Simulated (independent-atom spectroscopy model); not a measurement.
Computed as the mass-weighted sum of elemental attenuation coefficients from the Elam tables. Densities come from database cells, mostly DFT-relaxed, and some compounds are hypothetical. Photon energy 300 keV.

Question: Which material comes closest to a target of 0.14 for μ/ρ (cm²/g)?
A. RbAuCl₃ (4.693 g/cm³)
B. In₂Si₂O₇ (5.052 g/cm³)
C. YFe₁₂ (7.488 g/cm³)
D. Ce₃Ge₂Rh₂ (8.494 g/cm³)
E. YbGaGe (8.077 g/cm³)

Answer: B. The values are YFe₁₂ 0.1121; In₂Si₂O₇ 0.1386; Ce₃Ge₂Rh₂ 0.1720; YbGaGe 0.2090; RbAuCl₃ 0.2454.
